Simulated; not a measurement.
Relaxed-ion elastic tensor of Si in space group P6_3/mmc (No. 194; Si on 4f) in GPa (Voigt order), DFT-PBEsol with PAW potentials; density 2.33 g/cm³, 20.03 Å³ per atom.

```
 186  54.2  38.9   0.0   0.0   0.0
54.2   186  38.9   0.0   0.0   0.0
38.9  38.9   211   0.0   0.0   0.0
 0.0   0.0   0.0  47.1   0.0   0.0
 0.0   0.0   0.0   0.0  47.1   0.0
 0.0   0.0   0.0   0.0   0.0  65.7
```

Task: Is the crystal mechanically stable?

Result: Yes: the smallest eigenvalue of C is 47.1 GPa.

Task: Work out the Voigt, Reuss and Hill averages.

Result: K_V = 94.0, K_R = 94.0, K_H = 94.0; G_V = 62.0, G_R = 59.0, G_H = 60.5 GPa.

Task: Give Young's modulus, Poisson's ratio, Pugh's ratio and the universal anisotropy index.

Result: E = 9KG/(3K + G) = 149 GPa; ν = 0.24; K/G = 1.55 (brittle by the Pugh limit of 1.75); A_U = 5G_V/G_R + K_V/K_R − 6 = 0.26.

Task: Estimate the sound speeds and the Debye temperature.

Result: v_l = √((K + 4G/3)/ρ) = 8660 m/s, v_t = √(G/ρ) = 5100 m/s, mean 5650 m/s; Θ = (h/k)(3n/4πV)^(1/3) v_m = 619 K.

Task: Solve the Christoffel equation for the three sound speeds along x, y, z.

Result: Eigenvalues of C_ijkl n_j n_l equal ρv². In km/s, slowest first: x 4.50, 5.31, 8.93; y 4.50, 5.31, 8.93; z 4.50, 4.50, 9.52.

Task: How much does each axis shrink under pressure?

Result: Linear compressibilities β_i = Σ_j S_ij (j = 1 to 3): x 3.6, y 3.6, z 3.4 per TPa.

The workflow started from a Materials Project entry (that database holds measured and hypothetical structures alike); the Crystallography Open Database copy checked does not list it. It is not the phase usual at ambient conditions (space group No. 227). Symmetry was held in the PBEsol relaxation; whether a distortion lowers the energy is not shown.

Potentials: the earlier of the program's two PAW sets. The files were generated under PBE; for other functionals the program regenerates the frozen cores, and for LDA and PBEsol the local potential too.
